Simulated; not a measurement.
A run. Input:

Input:
```yaml
crystal:
  lattice:
    - [2.8465753783, 0.0, 0.0]
    - [-1.4232876891, 2.4652065914, 0.0]
    - [0.0, 0.0, 9.8440027974]
  atoms:
    - { symbol: Re, position: [0.3333333333, 0.6666666667, 0.6082617855] }
    - { symbol: Re, position: [0.6666666667, 0.3333333333, 0.3917382145] }
    - { symbol: Re, position: [0.6666666667, 0.3333333333, 0.1082617855] }
    - { symbol: Re, position: [0.3333333333, 0.6666666667, 0.8917382145] }
    - { symbol: C, position: [0.3333333333, 0.6666666667, 0.25] }
    - { symbol: C, position: [0.6666666667, 0.3333333333, 0.75] }
kpoints:
  mp_grid: { grid: [16, 16, 4] }
hamiltonian:
  xc: r2scan
  pseudopotentials: { kind: paw }
scf:
  occupations: { method: gaussian, width: 0.05 }
relax:
  f_tol: 0.01
  max_steps: 60
  cell: { stress_tol: 0.03 }
output: { eigenvalues: true }
```

Output (shortened):

```
Pseudopotential: Re, paw, valence charge 15
Pseudopotential: C, paw, valence charge 4
Functional definition: r2SCAN
Crystal: 6 atoms, lattice volume = 69.079 Å³
Basis set: ecut = 500 eV, 1751 PW (Γ), exchange–correlation on 96×96×288 points (64 copies of the dense FFT grid, shifted against one another)
Bands: 41, of which v1, the nominal top of the filled ones, is band 34 counted from 1 (33 counted from 0)
Symmetry: 24 space group operations
Space group: P63/mmc (ITA 194), of the structure as read, at distance tolerance 4.1e-5 Å
k-points: 90 of 1024
SCF iter   1: F=—  HF=-44026.948321 eV  |F-HF|=—  |Δ(HF+E_count)|=         —  Δρ=1.62e-2  dr2=2.02e-1  dr2_τ=5.90e-1  ethr=1.77e-3  ⟨swp⟩=6.0  Hψ=13591  notcnv=0
preconditioner: auto → Kerker (q_TF=auto, 2.721 Å⁻¹)
SCF iter   2: F=—  HF=-44027.103107 eV  |F-HF|=—  |Δ(HF+E_count)|=   1.55e-1  Δρ=7.82e-3  dr2=2.76e-2  dr2_τ=4.73e-3  ethr=2.98e-4  ⟨swp⟩=2.0  Hψ=6435  notcnv=0  defer=130
preconditioner: auto → Resta (q_TF=auto, 2.721 Å⁻¹)
SCF iter   3: F=—  HF=-44027.114302 eV  |F-HF|=—  |Δ(HF+E_count)|=   1.12e-2  Δρ=3.07e-3  dr2=3.85e-3  dr2_τ=3.85e-4  ethr=4.06e-5  ⟨swp⟩=2.0  Hψ=4996  notcnv=0  defer=130
SCF iter   4: F=—  HF=-44027.116587 eV  |F-HF|=—  |Δ(HF+E_count)|=   2.28e-3  Δρ=3.75e-4  dr2=7.61e-5  dr2_τ=7.48e-6  ethr=5.67e-6  ⟨swp⟩=2.2  Hψ=5427  notcnv=0  defer=130
SCF iter   5: F=—  HF=-44027.116621 eV  |F-HF|=—  |Δ(HF+E_count)|=   3.36e-5  Δρ=7.25e-5  dr2=4.08e-6  dr2_τ=5.64e-7  ethr=1.12e-7  ⟨swp⟩=2.5  Hψ=6170  notcnv=0  defer=130
SCF iter   6: F=—  HF=-44027.116621 eV  |F-HF|=—  |Δ(HF+E_count)|=   7.38e-7  Δρ=1.58e-5  dr2=1.14e-7  dr2_τ=8.12e-9  ethr=6.00e-9  ⟨swp⟩=2.0  Hψ=5172  notcnv=0  defer=130
SCF iter   7: F=-44027.116621 eV  HF=-44027.116621 eV  |F-HF|=1.16e-9  |Δ(HF+E_count)|=   7.99e-8  Δρ=2.62e-6  dr2=3.34e-9  dr2_τ=6.09e-10  ethr=1.47e-10  ⟨swp⟩=9.2  Hψ=14264  notcnv=0
SCF 1 converged in 7 iterations: F = -44027.116621 eV  dr2 = 3.34e-9
relax step   1: F+E_penalty+E_count = -44027.11662148 eV  Δ(F+E_penalty+E_count) = +0.000e0 eV  max|allowed force component| = 1.397e-3 eV/Å  Δτ_max = 0.0000 Å  P = -0.037 GPa  Ω = 69.079 Å³  (7 SCF iters, dr2 threshold 1.00e-7 eV, accepted)
Crystal: 6 atoms, lattice volume = 69.067 Å³
iter 1 solved again at ethr=5.14e-9 eV; its pass at ethr=3.10e-3 eV (dr2=3.49e-6 eV) is discarded
SCF iter   1: F=—  HF=-44027.116603 eV  |F-HF|=—  |Δ(HF+E_count)|=         —  Δρ=6.66e-5  dr2=2.95e-6  dr2_τ=3.72e-5  ethr=5.14e-9  ⟨swp⟩=3.0  Hψ=17371  notcnv=0
preconditioner: auto → Resta (q_TF=auto, 2.721 Å⁻¹)
SCF iter   2: F=—  HF=-44027.116618 eV  |F-HF|=—  |Δ(HF+E_count)|=   1.42e-5  Δρ=3.20e-5  dr2=6.10e-7  dr2_τ=4.65e-8  ethr=4.34e-9  ⟨swp⟩=2.0  Hψ=6391  notcnv=0
SCF iter   3: F=—  HF=-44027.116618 eV  |F-HF|=—  |Δ(HF+E_count)|=   5.20e-8  Δρ=8.45e-6  dr2=6.65e-8  dr2_τ=8.41e-9  ethr=8.97e-10  ⟨swp⟩=2.2  Hψ=5016  notcnv=0
SCF iter   4: F=-44027.116618 eV  HF=-44027.116618 eV  |F-HF|=2.47e-10  |Δ(HF+E_count)|=   1.12e-8  Δρ=2.06e-6  dr2=2.46e-9  dr2_τ=4.16e-10  ethr=2.78e-11  ⟨swp⟩=4.9  Hψ=12223  notcnv=0
SCF 2 converged in 4 iterations: F = -44027.116618 eV  dr2 = 2.46e-9
relax step   2: F+E_penalty+E_count = -44027.11661758 eV  Δ(F+E_penalty+E_count) = +3.897e-6 eV  max|allowed force component| = 6.607e-3 eV/Å  Δτ_max = 0.0002 Å  P = +0.051 GPa  Ω = 69.067 Å³  energy of the carried Pulay correction = +3.258e-6 eV  (4 SCF …
Crystal: 6 atoms, lattice volume = 69.074 Å³
iter 1 solved again at ethr=2.69e-9 eV; its pass at ethr=3.10e-3 eV (dr2=1.83e-6 eV) is discarded
SCF iter   1: F=—  HF=-44027.116617 eV  |F-HF|=—  |Δ(HF+E_count)|=         —  Δρ=4.80e-5  dr2=1.51e-6  dr2_τ=1.99e-5  ethr=2.69e-9  ⟨swp⟩=3.0  Hψ=17337  notcnv=0
preconditioner: auto → Resta (q_TF=auto, 2.721 Å⁻¹)
SCF iter   2: F=—  HF=-44027.116625 eV  |F-HF|=—  |Δ(HF+E_count)|=   7.32e-6  Δρ=2.27e-5  dr2=2.87e-7  dr2_τ=2.37e-8  ethr=2.21e-9  ⟨swp⟩=2.0  Hψ=6396  notcnv=0
SCF iter   3: F=—  HF=-44027.116625 eV  |F-HF|=—  |Δ(HF+E_count)|=   1.68e-8  Δρ=6.16e-6  dr2=3.03e-8  dr2_τ=3.82e-9  ethr=4.23e-10  ⟨swp⟩=2.1  Hψ=4910  notcnv=0
SCF iter   4: F=—  HF=-44027.116625 eV  |F-HF|=—  |Δ(HF+E_count)|=   5.25e-9  Δρ=1.29e-6  dr2=8.14e-10  dr2_τ=6.02e-11  ethr=4.45e-11  ⟨swp⟩=2.0  Hψ=5076  notcnv=0
SCF iter   5: F=—  HF=-44027.116625 eV  |F-HF|=—  |Δ(HF+E_count)|=  8.00e-11  Δρ=3.06e-7  dr2=7.19e-11  dr2_τ=1.98e-11  ethr=1.20e-12  ⟨swp⟩=2.0  Hψ=5321  notcnv=0
SCF iter   6: F=-44027.116625 eV  HF=-44027.116625 eV  |F-HF|=2.18e-11  |Δ(HF+E_count)|=  2.18e-11  Δρ=1.04e-7  dr2=4.28e-12  dr2_τ=5.61e-13  ethr=1.00e-12  ⟨swp⟩=6.0  Hψ=16917  notcnv=0
SCF 3 converged in 6 iterations: F = -44027.116625 eV  dr2 = 4.28e-12
relax step   3: F+E_penalty+E_count = -44027.11662466 eV  Δ(F+E_penalty+E_count) = -3.186e-6 eV  max|allowed force component| = 3.282e-4 eV/Å  Δτ_max = 0.0000 Å  P = -0.001 GPa  Ω = 69.074 Å³  energy of the carried Pulay correction = +1.430e-6 eV  (6 SCF iters, accepted)
Crystal: 6 atoms, lattice volume = 69.074 Å³
iter 1 solved again at ethr=2.77e-8 eV; its pass at ethr=3.10e-3 eV (dr2=1.88e-5 eV) is discarded
SCF iter   1: F=—  HF=-44027.116625 eV  |F-HF|=—  |Δ(HF+E_count)|=         —  Δρ=6.35e-7  dr2=1.13e-10  dr2_τ=6.46e-11  ethr=2.77e-8  ⟨swp⟩=4.1  Hψ=24788  notcnv=0
preconditioner: auto → Resta (q_TF=auto, 2.721 Å⁻¹)
SCF iter   2: F=—  HF=-44027.116624 eV  |F-HF|=—  |Δ(HF+E_count)|=   1.71e-6  Δρ=2.30e-7  dr2=1.44e-11  dr2_τ=2.78e-11  ethr=1.00e-12  ⟨swp⟩=6.9  Hψ=25543  notcnv=0
SCF iter   3: F=-44027.116624 eV  HF=-44027.116624 eV  |F-HF|=2.91e-11  |Δ(HF+E_count)|=  5.09e-11  Δρ=1.46e-7  dr2=4.92e-12  dr2_τ=1.99e-12  ethr=1.00e-12  ⟨swp⟩=5.0  Hψ=14314  notcnv=0
SCF 4 converged in 3 iterations: F = -44027.116624 eV  dr2 = 4.92e-12
relax step   4: F+E_penalty+E_count = -44027.11662378 eV  Δ(F+E_penalty+E_count) = +8.888e-7 eV  max|allowed force component| = 3.275e-4 eV/Å  Δτ_max = 0.0000 Å  P = -0.001 GPa  Ω = 69.074 Å³  stress off target by 2.00e-3 GPa  SCF on the basis re-selected at …
basis re-selected at this cell: Δ(F+E_penalty+E_count) = +8.888e-7 eV, ΔP =  0.000 GPa vs the last step
the relaxation is at rest under the 24 symmetry operations that the run kept from its start: a minimum is not shown …
SCF converged after 3 iterations
Stability not checked: this state was not tested for a lower state beside it, because too few of the mixer's solves of this state at the end of the SCF gave a …
Free energy (F): -44027.116624 eV
Harris-Foulkes:  -44027.116624 eV  (|F-HF|=2.91e-11)
Internal energy: -44027.115178 eV  (E = F + TS)
E sigma→0 (E₀):  -44027.115901 eV
Entropy (-TS):   -0.001445 eV (-0.241 meV/atom)
Fermi energy:    23.067371 eV
--- Per-component energies (eV) ---
  E_band       = -328.886110
  E_kinetic    = 2349.405870
  E_local      = -3261.244372  (includes V_loc(G=0)·N_el)
  E_nonlocal   = 245.756513
  E_hartree    = 1167.211359
  E_xc         = -1645.461962
  E_vxc        = -1497.011931  (∫ρ·V_xc dr)
  E_paw        = -34956.193565  (= ΣΔE_a)
  E_vpaw       = -577.844078  (= ΣTr[D̂ρ^β])
  E_aug_tail   = -0.000131  (compensation charges beyond the density's cutoff)
  E_vtau       = 77.629411  (kinetic-family band-sum trace: ∫τ·v_τ [+ j·A + Jᵃ·Aᵃ] dr)
  E_ewald      = -7924.655861
  E_core_change = -1.933030  (= ΣΔE_core)
  E_smearing   = -0.001445  (= −TS)
  E_closure    = 0.000000  (closes the sum)
  Σ components = -44027.116624   (vs F -44027.116624, Δ=0.00e0)
  [band-id]    e_kinetic+e_local+e_nonlocal+2·e_hartree+e_vxc+e_vpaw+e_augmentation_tail+e_vtau = -328.886000   (vs E_band -328.886110, Δ=1.10e-4)
--- Forces (eV/Å), atoms counted from 1 ---
  atom   1  Re     0.00000000     0.00000000     0.00032748
  atom   2  Re     0.00000000     0.00000000    -0.00032748
  atom   3  Re     0.00000000     0.00000000     0.00032748
  atom   4  Re     0.00000000     0.00000000    -0.00032748
  atom   5  C      0.00000000     0.00000000     0.00000000
  atom   6  C      0.00000000     0.00000000     0.00000000
  max |Σ_I F_I| component: 3.12e-17 eV/Å
--- Stress (GPa, compression-positive) ---
       -0.000307       0.000000       0.000000
        0.000000      -0.000307       0.000000
        0.000000       0.000000      -0.001999
  P = ⅓ Tr σ = -0.0009 GPa (-0.009 kbar)
--- Band table (eV; the first three rows and the last of 90) ---
  k-point 0: bands = ["-59.3614", "-59.3419", "-59.2755", "-59.2558", "-21.2283", "-20.8892", "-20.5139", "-20.3045", "-20.3045", "-20.2731", "-20.2731", "-20.1749", "-20.1749", "-20.1463", "-20.1428", "-20.1428", "7.7102", "8.4201", "12.8969", "14.2604", …
  k-point 1: bands = ["-59.3590", "-59.3454", "-59.2720", "-59.2582", "-21.1943", "-20.9694", "-20.4296", "-20.3007", "-20.3007", "-20.2788", "-20.2788", "-20.1845", "-20.1690", "-20.1690", "-20.1467", "-20.1467", "7.7994", "8.2973", "13.1003", "14.0551", …
  k-point 2: bands = ["-59.3527", "-59.3527", "-59.2646", "-59.2646", "-21.0991", "-21.0991", "-20.2907", "-20.2907", "-20.2907", "-20.2907", "-20.2897", "-20.2897", "-20.1569", "-20.1569", "-20.1569", "-20.1569", "8.0321", "8.0321", "13.5772", "13.5772", …
  k-point 89: bands = ["-59.2551", "-59.2551", "-59.2351", "-59.2351", "-20.9680", "-20.9680", "-20.9136", "-20.9136", "-20.8347", "-20.8347", "-20.5912", "-20.5912", "-20.4933", "-20.4933", "-20.2869", "-20.2869", "10.5785", "10.5785", "15.3455", "15.3455", …
--- Relaxed structure (3 steps of the walk, 2 accepted, 1 SCFs on fresh bases) ---
  F+E_penalty+E_count = -44027.11662378 eV   max|allowed force component| = 3.275e-4 eV/Å   (the final SCF, on the basis selected at the relaxed cell)
  cell:  # Å, volume = 69.0740 Å³
    - [2.8465921440369204, -2.8867512768435752e-11, 0.0]
    - [-1.42329607199346, 2.4652211109636184, 0.0]
    - [0.0, 0.0, 9.843130851303211]
  atoms:
    - { symbol: Re, position: [0.3333333333333333, 0.6666666666666666, 0.6082575820804886] }
    - { symbol: Re, position: [0.6666666666666666, 0.33333333333333326, 0.39174241791951137] }
    - { symbol: Re, position: [0.6666666666666666, 0.33333333333333326, 0.10825758208048869] }
    - { symbol: Re, position: [0.3333333333333333, 0.6666666666666666, 0.8917424179195114] }
    - { symbol: C, position: [0.3333333333333333, 0.6666666666666666, 0.25] }
    - { symbol: C, position: [0.6666666666666666, 0.33333333333333326, 0.7499999999999999] }
```

Cost: very roughly 70 core-seconds on shared cores.

Space group P6_3/mmc. The first step of the workflow began from a Materials Project structure, measured or hypothetical; the Crystallography Open Database copy checked does not list it. Its standing as an ambient phase is unchecked. The r²SCAN relaxation kept the symmetry of its start; its stability against distortions is not shown here. The run is not spin-polarised. Scalar-relativistic: spin–orbit coupling is off unless named, which matters more the heavier the elements.

Potentials: the later of the program's two PAW sets.

The program is a plane-wave DFT code.
